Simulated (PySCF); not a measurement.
A molecule has these computed properties:

```
Property                                                                                                 Value
--------------------------------------------------------------------------------------------------  ----------
highest occupied level (CAM-B3LYP/def2-TZVPD, PySCF; gas phase, geometry PBE-D3(BJ)/def2-TZVP)        -9.47 eV
orbital gap (CAM-B3LYP/def2-TZVPD, PySCF; gas phase, geometry PBE-D3(BJ)/def2-TZVP)                    9.29 eV
dipole moment (HF/def2-TZVPD, PySCF; gas phase, geometry PBE-D3(BJ)/def2-TZVP)                          0.56 D
highest occupied level (HF/def2-TZVPD, PySCF; gas phase, geometry PBE-D3(BJ)/def2-TZVP)              -10.73 eV
dipole moment (CAM-B3LYP/def2-TZVPD, PySCF; gas phase, geometry PBE-D3(BJ)/def2-TZVP)                   0.60 D
mean static polarisability (CAM-B3LYP/def2-TZVPD, PySCF; gas phase, geometry PBE-D3(BJ)/def2-TZVP)  47.9 bohr³
orbital gap (HF/def2-TZVPD, PySCF; gas phase, geometry PBE-D3(BJ)/def2-TZVP)                          11.64 eV
mean static polarisability (HF/def2-TZVPD, PySCF; gas phase, geometry PBE-D3(BJ)/def2-TZVP)         45.0 bohr³
```

### Question
Identify it.
(A) CaF (SMILES [F][Ca], multiplicity 2)
(B) ISn+ (SMILES [Sn+][I])
(C) GeI+ (SMILES [Ge+][I])
(D) BeFI (SMILES [F][Be][I])

### Answer
D, BeFI (SMILES [F][Be][I]). The others differ: ISn+ (SMILES [Sn+][I]) has highest occupied level -15.56 eV (HF/def2-TZVPD, PySCF; gas phase, geometry B3LYP-D3(BJ)/def2-TZVP) and mean static polarisability 63.6 bohr³ (HF/def2-TZVPD, PySCF; gas phase, geometry B3LYP-D3(BJ)/def2-TZVP); GeI+ (SMILES [Ge+][I]) has highest occupied level -16.35 eV (HF/def2-TZVPD, PySCF; gas phase, geometry B3LYP-D3(BJ)/def2-TZVP) and mean static polarisability 54.3 bohr³ (HF/def2-TZVPD, PySCF; gas phase, geometry B3LYP-D3(BJ)/def2-TZVP); CaF (SMILES [F][Ca], multiplicity 2) has dipole moment 3.16 D (CAM-B3LYP/def2-TZVPD, PySCF; gas phase, geometry PBE0-D3(BJ)/def2-TZVPD) and mean static polarisability 129 bohr³ (CAM-B3LYP/def2-TZVPD, PySCF; gas phase, geometry PBE0-D3(BJ)/def2-TZVPD).
